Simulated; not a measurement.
NiO (nearly rock salt, space group No. 166) under volume change, plane-wave PAW PBE, shape and atoms relaxed at each volume.

```json
[
 {"V (Å³/atom)": "8.387", "E − E(relaxed) (meV/atom)": "53.4", "P (GPa)": "22.49"},
 {"V (Å³/atom)": "8.663", "E − E(relaxed) (meV/atom)": "22.3", "P (GPa)": "13.71"},
 {"V (Å³/atom)": "8.940", "E − E(relaxed) (meV/atom)": "5.3", "P (GPa)": "6.29"},
 {"V (Å³/atom)": "9.216", "E − E(relaxed) (meV/atom)": "0.0", "P (GPa)": "0.00"},
 {"V (Å³/atom)": "9.493", "E − E(relaxed) (meV/atom)": "4.7", "P (GPa)": "-5.33"},
 {"V (Å³/atom)": "9.769", "E − E(relaxed) (meV/atom)": "17.9", "P (GPa)": "-9.84"},
 {"V (Å³/atom)": "10.046", "E − E(relaxed) (meV/atom)": "38.3", "P (GPa)": "-13.65"}
]
```

Problem. What does a third-order Birch–Murnaghan fit give for V₀, B₀ and B′?

Solution. V₀ = 9.22 Å³/atom, B₀ = 193 GPa, B′ = 4.5.

Space group R-3m (nearly rock salt). The cell lies within 0.08 Å of space group Fm-3m (rock salt), so the lower symmetry may be a remainder of the relaxation or due to the spin order. Symmetry was held in the PBE relaxation, as lowered by the spin order. Magnetic state: antiferromagnetic, chosen from 5 collinear starts compared on coarse meshes (ties went to the first, and starts can fall back to one state), not a proven ground state. Textbook magnetic order: antiferromagnetic. No Hubbard U is applied.

Potentials: the earlier of the program's two PAW sets.
